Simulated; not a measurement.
## Fields on a plane of HgSe (zinc blende)

```
CELL_PARAMETERS angstrom
      0.00000     3.09183     3.09183
      3.09183     0.00000     3.09183
      3.09183     3.09183     0.00000
ATOMIC_POSITIONS crystal
  Se 0.25000 0.25000 0.25000
  Hg 0.00000 0.00000 0.00000
```

The slice is a {100} plane (indices of the conventional cell) through the point (0.000, 0.000, 0.000) (fractional), spanned by u = [100] and v = [0 1 -1] in vectors of this cell: u (4.37 Å) and v (4.37 Å, at 90° to u). It covers one period; positions are fractions (u, v).

Atoms on it: Hg at (0.00, 0.00).

All values below come from r2SCAN (plane waves to 500 eV, PAW, scalar-relativistic). k mesh 9×9×9. Inside the PAW spheres the values are not all-electron values, and peaks at nuclei hang on which shells count as valence. At this level the bands of HgSe touch or barely overlap. HgSe was relaxed with its symmetry unable to fall. Spin-orbit coupling is left out, though Hg is heavy.

| v \ u | 0.00 | 0.10 | 0.20 | 0.30 | 0.40 | 0.50 | 0.60 | 0.70 | 0.80 | 0.90 |
|---|---|---|---|---|---|---|---|---|---|---|
| 0.90 | x | 0.51 | 0.35 | 0.20 | 0.24 | 0.34 | 0.24 | 0.20 | 0.35 | 0.51 |
| 0.75 | 0.28 | 0.25 | 0.19 | 0.10 | 0.07 | 0.09 | 0.07 | 0.10 | 0.19 | 0.25 |
| 0.60 | 0.28 | 0.24 | 0.13 | 0.04 | 0.01 | 0.01 | 0.01 | 0.04 | 0.13 | 0.24 |
| 0.45 | 0.37 | 0.31 | 0.16 | 0.04 | 0.01 | 0.01 | 0.01 | 0.04 | 0.16 | 0.31 |
| 0.30 | 0.21 | 0.20 | 0.15 | 0.07 | 0.04 | 0.04 | 0.04 | 0.07 | 0.15 | 0.20 |
| 0.15 | 0.50 | 0.46 | 0.29 | 0.18 | 0.19 | 0.26 | 0.19 | 0.18 | 0.29 | 0.46 |
| 0.00 | x | x | 0.41 | 0.21 | 0.28 | 0.40 | 0.28 | 0.21 | 0.41 | x |

Values: electron localisation function (ELF). Points within 0.5 Å of a nucleus are blanked (x), as the pseudised field means little there.

```tsv
v \ u	0.00	0.10	0.20	0.30	0.40	0.50	0.60	0.70	0.80	0.90
0.90	1.0	0.7	-0.1	-0.7	-1.0	-1.1	-1.0	-0.7	-0.1	0.7
0.80	0.2	-0.1	-0.6	-1.0	-1.3	-1.3	-1.3	-1.0	-0.6	-0.1
0.70	-0.6	-0.7	-1.0	-1.4	-1.6	-1.7	-1.6	-1.4	-1.0	-0.7
0.60	-0.9	-1.0	-1.3	-1.6	-1.9	-2.0	-1.9	-1.6	-1.3	-1.0
0.50	-1.0	-1.1	-1.3	-1.7	-2.0	-2.1	-2.0	-1.7	-1.3	-1.1
0.40	-0.9	-1.0	-1.3	-1.6	-1.9	-2.0	-1.9	-1.6	-1.3	-1.0
0.30	-0.6	-0.7	-1.0	-1.4	-1.6	-1.7	-1.6	-1.4	-1.0	-0.7
0.20	0.2	-0.1	-0.6	-1.0	-1.3	-1.3	-1.3	-1.0	-0.6	-0.1
0.10	1.0	0.7	-0.1	-0.7	-1.0	-1.1	-1.0	-0.7	-0.1	0.7
0.00	1.2	1.0	0.2	-0.6	-0.9	-1.0	-0.9	-0.6	0.2	1.0
```

Values: log₁₀ of the valence density in e/Å³. The scale is logarithmic, as a density can span decades between atoms and voids.
